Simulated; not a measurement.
FeS₂:
```
FeS2
1.0
    5.40283     0.00000     0.00000
    0.00000     5.40283     0.00000
    0.00000     0.00000     5.40283
Fe S
4 8
Cartesian
  0.00000   0.00000   0.00000
  2.70141   0.00000   2.70141
  2.70141   2.70141   0.00000
  0.00000   2.70141   2.70141
  2.07999   2.07999   2.07999
  0.62142   3.32284   4.78140
  4.78140   0.62142   3.32284
  3.32284   4.78140   0.62142
  3.32284   3.32284   3.32284
  4.78140   2.07999   0.62142
  0.62142   4.78140   2.07999
  2.07999   0.62142   4.78140
```

Relaxed with r²SCAN.

**Question.** Give the Bader charges and basin volumes of the independent atoms, DFT-r²SCAN with PAW potentials.

**Answer.** 

| atom | Bader charge (e) | Bader volume (Å³) |
|---|---|---|
| Fe1 | +0.80 | 9.2 |
| S5 | -0.40 | 15.1 |

Space group Pa-3. The cell was relaxed with r²SCAN under the symmetry of its start. The workflow began spin-polarised and lost its moments.

Potentials: the later of the program's two PAW sets.
